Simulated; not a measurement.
Computed with an electronic-structure code, DFT PBE, scalar-relativistic, plane waves, PAW. No spin polarisation.

A search for Na₄ICl₃ relaxed 25 candidates briefly (structure types from databases with the species swapped and random cells on Wyckoff sites, of up to 8 atoms; 1 more gave no result) and refined the best few, then tested the leader with random kicks and phonons.

Energies over the elements count from the elements' standard structures at the same level (Cl₂ as a molecule), with no fitted energy shifts.

Question: Which structure came out lowest?

Answer: Space group Cmmm (No. 65), orthorhombic, a = 8.392 Å, b = 11.844 Å, c = 4.199 Å. Na on a site of symmetry m2m has 5 Cl at 2.84–2.97 Å and 1 I at 3.08 Å; Na on a site of symmetry 2mm is surrounded by 4 Cl at 2.85–2.97 Å and 2 I at 3.09 Å; I is surrounded by 6 Na at 3.08–3.09 Å; Cl on a site of symmetry 2/m has 6 Na at 2.97 Å; Cl on a site of symmetry mmm is surrounded by 6 Na at 2.84–2.85 Å. It came from a cell built on the sites of a database cell of CaPb3Se4 (Cmmm). The next of the refined candidates, in Pmmm (No. 47), is level with it within the noise. Its energy over the elements is −1.672 eV/atom, and it has a gap of 3.50 eV on the mesh. Its phonons show no imaginary mode on the q points computed. With its atoms moved at random it came back. 4 other screened cells within 0.15 eV/atom of the leader went unrefined.

```xyz
8
Lattice="4.1961 -5.9221 0.0000 4.1961 5.9221 0.0000 0.0000 0.0000 4.1993" Properties=species:S:1:pos:R:3 pbc="T T T"
Na    4.1961    3.0790    0.0000
Na    4.1961   -3.0790    0.0000
Na    6.4680    0.0000    2.0996
Na    1.9243    0.0000    2.0996
I     4.1961    0.0000    0.0000
Cl    2.0981   -2.9611    2.0996
Cl    2.0981    2.9611    2.0996
Cl    0.0000    0.0000    0.0000
```

It is the lowest that this search found, not a proven ground state; larger cells weren't tried, and a mixture of other phases may lie lower. Spin–orbit coupling, which can matter for I, is left out. Kohn–Sham gaps at this level usually fall short of measured ones. The missing spin–orbit coupling can work the other way here. The reference form of I is held partly by dispersion forces, which this level lacks. The runs of the search kept here took about 250 CPU minutes on AMD EPYC (Zen 3), a shared host. Some candidate types were left out of the draw beforehand, so a known form may be missing.
